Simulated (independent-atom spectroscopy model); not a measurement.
Calculated for a thin film: kinematic factor at the mean atomic weight, Rutherford cross section in the laboratory frame with L'Ecuyer screening, area = atoms × cross section. Energy loss, isotope splitting and nuclear resonances are left out, resolution is ideal, and atoms about as light as the ion give no peak. Conditions: 2 MeV ⁷Li ions, scattering angle 120°.

Task: Which composition gives this spectrum?

```tsv
energy (keV)	relative intensity
621	40.8
774	21.5
1495	100.0
```

In this model the signal per atom, relative to the largest, is 0.0680 for the peak at 621, 0.107 for the peak at 774, 1.00 for the peak at 1495.

A. Na₂Ge₃F₄
B. Na₂GeF₆
C. Na₂Ge₂F₅
D. Na₂Ge₃F₆

Result: B. Assignments: 621 F, 774 Na, 1495 Ge. Intensity over signal per atom gives F 40.8/0.0680 ≈ 600, Na 21.5/0.107 ≈ 200, Ge 100.0/1.00 ≈ 100, in the ratio 6 : 2 : 1.
